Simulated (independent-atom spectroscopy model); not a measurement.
Model calculation of the specular X-ray reflectivity by Parratt recursion with Névot-Croce roughness and Henke factors; no beam divergence or background; θ is the grazing angle of incidence, not 2θ. Photon energy 6930.3 eV (λ = 1.7890 Å).

Question: A film of ZrN lies on MgO (density 3.58 g/cm³, roughness 0.79 nm). What thickness, density and surface roughness give this curve?

(θ (°), log₁₀ R): (0.100, -0.01), (0.150, -0.02), (0.200, -0.03), (0.250, -0.04), (0.300, -0.06), (0.350, -0.14), (0.400, -0.27), (0.450, -0.49), (0.500, -0.88), (0.550, -1.47), (0.600, -2.15), (0.650, -2.14), (0.700, -1.99), (0.750, -2.00), (0.800, -2.15), (0.850, -2.42), (0.900, -2.82), (0.950, -3.33), (1.000, -3.49), (1.050, -3.27), (1.100, -3.15), (1.150, -3.17), (1.200, -3.30), (1.250, -3.54), (1.300, -3.91), (1.350, -4.41), (1.400, -4.66), (1.450, -4.42), (1.500, -4.26), (1.550, -4.23), (1.600, -4.31), (1.650, -4.51), (1.700, -4.83), (1.750, -5.31), (1.800, -5.84), (1.850, -5.70), (1.900, -5.43), (1.950, -5.33), (2.000, -5.37), (2.050, -5.51)

Answer: The curve was made with thickness 11.7 nm, density 6.91 g/cm³ and roughness 0.85 nm. In a fit the fringe spacing fixes the thickness, the fringe contrast, and the critical angle where the film's is the higher one, the density, and the decay at high angle the roughness. Three successive clear minima on this grid, from 1° to 1.8°, give λ/(2Δsin θ) ≈ 13 nm without a refraction correction.
